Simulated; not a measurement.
Data:

Ga:
```xyz
2
Lattice="0.0000 2.8793 2.8793 2.8793 0.0000 2.8793 2.8793 2.8793 0.0000" Properties=species:S:1:pos:R:3 pbc="T T T"
Ga     0.0000     0.0000     0.0000
Ga     1.4396     1.4396     1.4396
```

This is the PBEsol-relaxed structure.

**Question.** All from PBEsol (plane waves, PAW), unless another level is named. Give the bulk modulus (Birch–Murnaghan fit).

**Answer.** 44.3 GPa.

**Question.** Predict the highest zone-centre frequency.

**Answer.** 180 cm⁻¹.

Space group Fd-3m (diamond). The start of the workflow was typed in or built on a structure type; neither database checked (COD, Materials Project) lists it. It is not the phase usual at ambient conditions (space group No. 64). Symmetry was held in the PBEsol relaxation. At this level the phase is mechanically unstable. The volume moved by -22 % from the start of the relaxation. As this level gives no gap, phonon frequencies hold no LO–TO term and depend on the k-mesh and smearing (Fermi–Dirac, 0.1 eV here).

Potentials: the earlier of the program's two PAW sets. The files were generated under PBE; for other functionals the program regenerates the frozen cores, and for LDA and PBEsol the local potential too.
